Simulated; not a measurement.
SrHfO3:
```xyz
5
Lattice="4.1058 0.0000 0.0000 0.0000 4.1058 0.0000 0.0000 0.0000 4.1058" Properties=species:S:1:pos:R:3 pbc="T T T"
Sr     2.0529     2.0529     2.0529
Hf     0.0000     0.0000     0.0000
O      0.0000     2.0529     0.0000
O      2.0529     0.0000     0.0000
O      0.0000     0.0000     2.0529
```

Relaxed with PBEsol. Special points in fractions of this cell's reciprocal vectors: Γ (0.000, 0.000, 0.000); X (0.000, 0.500, 0.000); M (0.500, 0.500, 0.000); R (0.500, 0.500, 0.500).

List the band energies nearest the valence-band maximum at these points for PBEsol with spin–orbit coupling in a plane-wave PAW code.

In eV from the valence-band maximum; about four levels below and three above (degenerate sets whole), none deeper than 8.9 eV; points with the same levels are listed once.

```tsv
k	below	above
Γ	-0.07 -0.07 -0.07 -0.07	3.64 3.64 3.64 3.64
X	-0.51 -0.51 -0.25 -0.25	4.29 4.29 6.48 6.48
M	-0.85 -0.85 -0.08 -0.08	6.44 6.44 6.60 6.60
R	0.00 0.00 0.00 0.00	6.15 6.15 6.22 6.22 6.22 6.22
```

Space group Pm-3m (cubic perovskite). The workflow started from a Materials Project entry (that database holds measured and hypothetical structures alike); the Crystallography Open Database files this formula in space group No. 221, but the cells were not matched. Its standing as an ambient phase is unchecked. The PBEsol relaxation kept the symmetry of its start; its stability against distortions is not shown here. The run is not spin-polarised.

Potentials: the later of the program's two PAW sets.
